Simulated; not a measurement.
A starting guess for Se:

```
CELL_PARAMETERS angstrom
      4.36620     0.00000     0.00000
     -2.18310     3.78124     0.00000
      0.00000     0.00000     4.95360
ATOMIC_POSITIONS crystal
  Se 0.22540 0.00000 0.83333
  Se 0.00000 0.22540 0.16667
  Se 0.77460 0.77460 0.50000
```

Task: What pressure and largest force component does r²SCAN in a plane-wave PAW code find here?

Result: 1.3 GPa and 0.05 eV/Å.

Task: Cell and atoms are relaxed under the start's symmetry. What changes?

Result: The volume grows by 7.3 % and the energy changes by -6 meV/atom; space group P3_121. Structure at the end of this first relaxation, on a coarse k-mesh:
```
CELL_PARAMETERS angstrom
      4.50572     0.00000     0.00000
     -2.25286     3.90207     0.00000
      0.00000     0.00000     4.99131
ATOMIC_POSITIONS crystal
  Se 0.21709 0.00000 0.83333
  Se 0.00000 0.21709 0.16667
  Se 0.78291 0.78291 0.50000
```

The r²SCAN relaxation kept the symmetry of its start. A crystal of weakly bound chains computed without a dispersion correction: the cell and the soft elastic constants depend strongly on that.

Potentials: the later of the program's two PAW sets.
